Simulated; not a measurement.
A run. Input:

Input:
```yaml
crystal:
  lattice:
    - [5.3146336428, 0.0, 0.0]
    - [0.0, 5.3146336428, 0.0]
    - [0.0, 0.0, 3.9328670092]
  atoms:
    - { symbol: W, position: [0.5, 0.0, 0.9356045446] }
    - { symbol: W, position: [0.0, 0.5, 0.0643954554] }
    - { symbol: O, position: [0.5, 0.0, 0.4894248299] }
    - { symbol: O, position: [0.0, 0.5, 0.5105751701] }
    - { symbol: O, position: [0.25, 0.25, 0.0] }
    - { symbol: O, position: [0.25, 0.75, 0.0] }
    - { symbol: O, position: [0.75, 0.75, 0.0] }
    - { symbol: O, position: [0.75, 0.25, 0.0] }
kpoints:
  mp_grid: { grid: [5, 5, 7] }
hamiltonian:
  xc: pbesol
  pseudopotentials: { kind: paw }
scf:
  occupations: { method: fixed }
dielectric: {}
```

Output (shortened):

```
Pseudopotential: W, paw, valence charge 14
Pseudopotential: O, paw, valence charge 6
Functional definition: PBEsol
Crystal: 8 atoms, lattice volume = 111.085 Å³
Basis set: ecut = 420 eV, 2141 PW (Γ), exchange–correlation on 72×72×54 points (8 copies of the dense FFT grid, shifted against one another)
Bands: 40, of which v1, the nominal top of the filled ones, is band 32 counted from 1 (31 counted from 0)
Symmetry: 16 space group operations
k-points: 54 of 175 (irreducible under 2 space group operations, time reversal used)
SCF iter   1: F=—  HF=-23880.493848 eV  |F-HF|=—  |Δ(HF+E_count)|=         —  Δρ=1.72e-2  dr2=2.90e-1  ethr=1.77e-3  ⟨swp⟩=5.0  Hψ=7862  notcnv=0  defer=297
preconditioner: auto → Resta (q_TF=auto, 2.489 Å⁻¹)
SCF iter   2: F=—  HF=-23880.438250 eV  |F-HF|=—  |Δ(HF+E_count)|=   5.56e-2  Δρ=5.76e-3  dr2=3.39e-2  ethr=4.54e-4  ⟨swp⟩=2.0  Hψ=3651  notcnv=0  defer=303
SCF iter   3: F=—  HF=-23880.431843 eV  |F-HF|=—  |Δ(HF+E_count)|=   6.41e-3  Δρ=1.52e-3  dr2=1.44e-3  ethr=5.29e-5  ⟨swp⟩=2.0  Hψ=3149  notcnv=0  defer=320
SCF iter   4: F=—  HF=-23880.432068 eV  |F-HF|=—  |Δ(HF+E_count)|=   2.25e-4  Δρ=7.07e-4  dr2=5.11e-4  ethr=2.26e-6  ⟨swp⟩=2.0  Hψ=3905  notcnv=0  defer=320
SCF iter   5: F=—  HF=-23880.431981 eV  |F-HF|=—  |Δ(HF+E_count)|=   8.72e-5  Δρ=1.63e-4  dr2=2.16e-5  ethr=7.99e-7  ⟨swp⟩=2.0  Hψ=3073  notcnv=0  defer=125
SCF iter   6: F=—  HF=-23880.431991 eV  |F-HF|=—  |Δ(HF+E_count)|=   1.01e-5  Δρ=5.15e-5  dr2=4.33e-6  ethr=3.38e-8  ⟨swp⟩=2.0  Hψ=3613  notcnv=0  defer=96
SCF iter   7: F=—  HF=-23880.431991 eV  |F-HF|=—  |Δ(HF+E_count)|=   3.83e-7  Δρ=1.62e-5  dr2=4.61e-7  ethr=6.76e-9  ⟨swp⟩=2.2  Hψ=2434  notcnv=0  defer=95
SCF iter   8: F=—  HF=-23880.431992 eV  |F-HF|=—  |Δ(HF+E_count)|=   4.30e-7  Δρ=3.07e-6  dr2=2.05e-8  ethr=7.20e-10  ⟨swp⟩=2.0  Hψ=2992  notcnv=0  defer=95
SCF iter  10: F=-23880.431992 eV  HF=-23880.431992 eV  |F-HF|=1.96e-10  |Δ(HF+E_count)|=   1.96e-9  Δρ=1.49e-7  dr2=2.99e-11  ethr=1.00e-12  ⟨swp⟩=10.8  Hψ=7380  notcnv=0
SCF 1 converged in 10 iterations: F = -23880.431992 eV  dr2 = 2.99e-11
NSCF: frozen V_eff on 7 k-points
DFPT response loops at Γ: preconditioner auto → none (the input reference at scf.mixing.eps_inf says where Resta's filter doesn't serve); β = 0.50 …
── the response to a field inside a basis, on 10×10×12 k-points: an SCF that follows is theirs, and a resumed run solves both again ──
Crystal: 8 atoms, lattice volume = 111.085 Å³
Bands: 33, of which v1, the nominal top of the filled ones, is band 32 counted from 1 (31 counted from 0)
k-points: 90 of 1200
SCF iter   1: F=—  HF=-23880.381479 eV  |F-HF|=—  |Δ(HF+E_count)|=         —  Δρ=3.45e-4  dr2=4.39e-5  ethr=1.00e-1
preconditioner: auto → Resta (q_TF=auto, 2.489 Å⁻¹)
SCF iter   2: F=—  HF=-23880.381486 eV  |F-HF|=—  |Δ(HF+E_count)|=   7.47e-6  Δρ=1.79e-4  dr2=1.21e-5  ethr=6.86e-8
SCF iter   3: F=—  HF=-23880.381493 eV  |F-HF|=—  |Δ(HF+E_count)|=   6.51e-6  Δρ=7.81e-5  dr2=5.70e-6  ethr=1.89e-8
SCF iter   4: F=—  HF=-23880.381492 eV  |F-HF|=—  |Δ(HF+E_count)|=   7.84e-7  Δρ=1.39e-5  dr2=2.69e-7  ethr=8.91e-9
SCF iter   5: F=-23880.381492 eV  HF=-23880.381492 eV  |F-HF|=1.92e-9  |Δ(HF+E_count)|=   5.95e-8  Δρ=5.07e-6  dr2=3.61e-8  ethr=4.20e-10
SCF 1 converged in 5 iterations: F = -23880.381492 eV  dr2 = 3.61e-8
DFPT response loops at Γ: mixed as the last ones told, above
SCF converged after 10 iterations
Free energy (F): -23880.431992 eV
Harris-Foulkes:  -23880.431992 eV  (|F-HF|=1.96e-10)
Internal energy: -23880.431992 eV  (E = F + TS)
E sigma→0 (E₀):  -23880.431992 eV
Fermi energy:    6.002350 eV
--- Per-component energies (eV) ---
  E_band       = -709.721095
  E_kinetic    = 1937.372964
  E_local      = -5460.362024  (includes V_loc(G=0)·N_el)
  E_nonlocal   = 290.390607
  E_hartree    = 2008.139249
  E_xc         = -960.082280
  E_vxc        = -1027.874833  (∫ρ·V_xc dr)
  E_paw        = -17784.208434  (= ΣΔE_a)
  E_vpaw       = -465.541214  (= ΣTr[D̂ρ^β])
  E_aug_tail   = 0.014765  (compensation charges beyond the density's cutoff)
  E_ewald      = -3912.352151
  E_core_change = 0.655312  (= ΣΔE_core)
  E_smearing   =  0.000000  (= −TS)
  E_closure    = 0.000000  (closes the sum)
  Σ components = -23880.431992   (vs F -23880.431992, Δ=0.00e0)
  [band-id]    e_kinetic+e_local+e_nonlocal+2·e_hartree+e_vxc+e_vpaw+e_augmentation_tail = -709.721235   (vs E_band -709.721095, Δ=-1.40e-4)
--- Band table (eV; the first three rows and the last of 54) ---
  k-point 0: bands = ["-68.6531", "-68.6526", "-33.0096", "-33.0049", "-32.9759", "-32.9759", "-32.9032", "-32.9032", "-12.4453", "-11.6703", "-11.6155", "-11.4709", "-10.3938", "-10.3938", "-1.2009", "-0.9003", "0.3223", "1.9222", "1.9222", "2.7153", …
  k-point 1: bands = ["-68.6530", "-68.6526", "-33.0187", "-33.0138", "-32.9754", "-32.9754", "-32.9027", "-32.9027", "-12.3768", "-11.6124", "-11.4872", "-11.3538", "-10.3902", "-10.3902", "-1.2003", "-0.9001", "0.3378", "1.4788", "1.4788", "2.0053", …
  k-point 2: bands = ["-68.6530", "-68.6525", "-33.0391", "-33.0339", "-32.9742", "-32.9742", "-32.9018", "-32.9018", "-12.2609", "-11.6055", "-11.0471", "-11.0040", "-10.3819", "-10.3819", "-1.1996", "-0.9030", "0.3724", "0.5342", "0.8525", "0.8525", …
  k-point 53: bands = ["-68.6528", "-68.6528", "-33.0166", "-33.0163", "-32.9794", "-32.9723", "-32.9060", "-32.8991", "-12.0394", "-11.9258", "-11.3674", "-11.3417", "-10.5910", "-10.4292", "-1.0785", "-0.7149", "1.4593", "1.5124", "1.9632", "2.2882", …
--- Dielectric response (ions clamped): 3 representative field directions + reference, inside a basis on a mesh of 1200 k-points (Σ response iterations 18) ---
  ε∞ (high-frequency dielectric tensor):
        7.811800     0.000000     0.000000
        0.000000     7.811800     0.000000
        0.000000     0.000000     4.837147
  Born effective charges Z* (e; rows j = field, columns β = displacement):
    site 0:
        11.79209    0.00000    0.00000
         0.00000   11.79209    0.00000
         0.00000    0.00000    7.10167
    site 1:
        11.79209    0.00000    0.00000
         0.00000   11.79209    0.00000
         0.00000    0.00000    7.10167
    site 2:
        -1.24437    0.00000    0.00000
         0.00000   -1.24437    0.00000
         0.00000    0.00000   -5.11388
    site 3:
        -1.24437    0.00000    0.00000
         0.00000   -1.24437    0.00000
         0.00000    0.00000   -5.11388
    site 4:
        -5.27386    3.49038    0.84009
         3.49038   -5.27386   -0.84009
         0.28046   -0.28046   -0.99389
    site 5:
        -5.27386   -3.49038    0.84009
        -3.49038   -5.27386    0.84009
         0.28046    0.28046   -0.99389
    site 6:
        -5.27386    3.49038   -0.84009
         3.49038   -5.27386    0.84009
        -0.28046    0.28046   -0.99389
    site 7:
        -5.27386   -3.49038   -0.84009
        -3.49038   -5.27386   -0.84009
        -0.28046   -0.28046   -0.99389
  Z* charge neutrality: 9.549e-3 e pre-enforcement
  solved inside a basis spanned on kpoints, on 10×10×12 k-points, its susceptibility summed on 12×12×14 …
```

Cost: roughly 3 core-minutes on shared cores.

Space group P4/nmm. The workflow started from a Materials Project entry (that database holds measured and hypothetical structures alike); the Crystallography Open Database files this formula in space group No. 129, but the cells were not matched. Whether it is the stable phase at ambient conditions was not checked. Symmetry was held in the PBEsol relaxation; its stability against distortions is not shown here. The run is not spin-polarised. No Hubbard U is applied. Scalar-relativistic: spin–orbit coupling is off unless named, which matters more the heavier the elements.

Potentials: the later of the program's two PAW sets.

The program is a plane-wave DFT code.
